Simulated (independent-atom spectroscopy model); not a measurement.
## Microprobe k-ratios of Na₂SO₄

Material: Na₂SO₄, density 2.692 g/cm³ (from a cell in the Crystallography Open Database). Simulated microprobe data: single-scattering Monte Carlo (8000 tracks, Dirac elastic cross sections, Joy-Luo stopping), k-ratios against notional pure-element standards, absorption on the way out, no fluorescence or Coster-Kronig feeding. H to Be give no line. Absorption of lines under 1 keV comes from tables that are poor there, so their k-ratios are uncertain by tens of per cent; lines near an edge of the matrix are ill-defined too.

Input settings:

```yaml
task: "epma"
elements: ["Na", "S", "O"]
counts: [2, 1, 4]
density: 2.692   # g/cm^3
beam_energy: 10.0   # keV
take_off_angle: 40   # deg
```

Beam 10 keV at normal incidence, take-off angle 40°.

```csv
line,mass share (%),k-ratio,k / mass fraction,escaping fraction,mean depth (nm)
Na Kα,32.4,0.239,0.74,0.70,350
S Kα,22.6,0.203,0.90,0.93,310
O Kα,45.0,0.327,0.73,0.56,370
```

Run: 0.42 s of CPU time on 1 thread of Intel(R) Xeon(R) Processor @ 2.60GHz (shared host), peak memory 0.87 GiB. The time includes the standards where they had not yet been cached.
